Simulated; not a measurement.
The calculation used an electronic-structure code, DFT PBE, scalar-relativistic, plane waves, PAW, and for the lanthanide a 4f-in-core norm-conserving potential. All cells share a 630 eV cutoff and Γ-centred k meshes spaced about 0.3 Å⁻¹ or finer (0.25 for metals, 2π included). No spin polarisation in the final relaxations.

All energies are static (0 K, no zero-point motion). All come from trial cells, and lower structures may exist.

Problem. These unrelaxed guesses for DyN are each relaxed within their symmetry. Order them by the energy at which they end, lowest first.
A.

```
Dy N
1.0
     3.81995    0.00000    0.00000
    -1.90998    3.30818    0.00000
     0.00000    0.00000    5.24098
Dy N
2 2
Direct
  0.33333 0.66667 0.25000
  0.66667 0.33333 0.75000
  0.00000 0.00000 0.00000
  0.00000 0.00000 0.50000
```

B.

```
Dy N
1.0
     0.00000    2.71730    2.71730
     2.71730    0.00000    2.71730
     2.71730    2.71730    0.00000
Dy N
1 1
Direct
  0.00000 0.00000 0.00000
  0.25000 0.25000 0.25000
```

Solution. A (ends in P6_3/mmc, anti-nickel arsenide type, 0 meV/atom), B (ends in F-43m, zinc blende type, 44 meV/atom).

Cells relaxed within their symmetry can be saddle points. The part of the Crystallography Open Database at hand lists DyN in space group No. 225, which no cell shown has. Some structure types and database cells were kept out of the candidates from the start, so a known form may be missing.

The lanthanide is trivalent by construction, without f bands, f moments or other valences.

Run times: 4 of the runs behind this (PBE cell relaxation; inputs of 2 to 4 atoms) needed 4.8 to 21 s of wall time each, on one thread of Intel Xeon Gold 6455B (Sapphire Rapids). Launch command: `dft run input.yaml --threads 1 --pin off --max-ram 2816MiB --backend cpu --events-out ev --progress --plain --runs-dir out`. The hosts were shared with other jobs. The program was a development build.
